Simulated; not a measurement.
Ga in space group Cmcm (No. 63; Ga on 4c) under volume change, PBE+D3(BJ) (plane waves, PAW), shape and atoms relaxed at each volume.

```csv
V (Å³/atom),E − E(relaxed) (meV/atom),P (GPa)
16.532,33.0,7.02
17.077,13.9,4.27
17.622,3.4,2.01
18.167,0.0,0.09
18.712,(withheld),(withheld)
19.257,(withheld),(withheld)
19.802,20.2,-3.82
```

Problem. What belongs in the gaps?

Solution. 
- 19.257, E − E(relaxed) (meV/atom): 9.0
- 19.257, P (GPa): -2.74
- 18.712, E − E(relaxed) (meV/atom): 1.9
- 18.712, P (GPa): -1.42

Problem. What does a third-order Birch–Murnaghan fit give for V₀, B₀ and B′?

Solution. V₀ = 18.20 Å³/atom, B₀ = 56.5 GPa, B′ = 5.3.

The workflow started from an entry of the Crystallography Open Database (COD, 248 K), which files this formula under 4 space groups. It is not the phase usual at ambient conditions (space group No. 64). The cell keeps a stress of up to 0.3 GPa. Symmetry was held in the PBE+D3(BJ) relaxation; whether a distortion lowers the energy is not shown. The pairwise dispersion correction was not fitted to metals. Spin–orbit coupling is left out wherever it is not named.

Potentials: the later of the program's two PAW sets.
